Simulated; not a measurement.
EuAl2 (cubic Laves (MgCu2 type), Fd-3m) under volume change, r²SCAN in a plane-wave PAW code, scaled uniformly.

| V (Å³/atom) | E − E(relaxed) (meV/atom) | P (GPa) |
|---|---|---|
| 19.724 | 39.1 | 6.95 |
| 20.375 | 16.5 | 4.27 |
| 21.025 | 3.9 | 1.98 |
| 21.675 | 0.0 | 0.01 |
| 22.325 | 3.5 | -1.69 |
| 22.976 | 13.4 | -3.13 |
| 23.626 | 28.6 | -4.37 |

Question: What does a third-order Birch–Murnaghan fit give for V₀, B₀ and B′?

Answer: V₀ = 21.68 Å³/atom, B₀ = 60.6 GPa, B′ = 4.1.

The workflow started from an entry of the Crystallography Open Database (COD). Its standing as an ambient phase is unchecked. The r²SCAN relaxation kept the symmetry of its start; whether a distortion lowers the energy is not shown. The curve is for the ferromagnetic order, which is not the ground state here: on a coarser mesh, near the relaxed volume, an antiferromagnetic order with opposite moments on the two Eu sites came out slightly lower in energy. The 4f shell is in the valence, and the state reached may lie above the lowest one. Other orbital occupations within this spin state were not tried. No Hubbard U is applied. Spin–orbit coupling is left out wherever it is not named.

Potentials: the later of the program's two PAW sets.
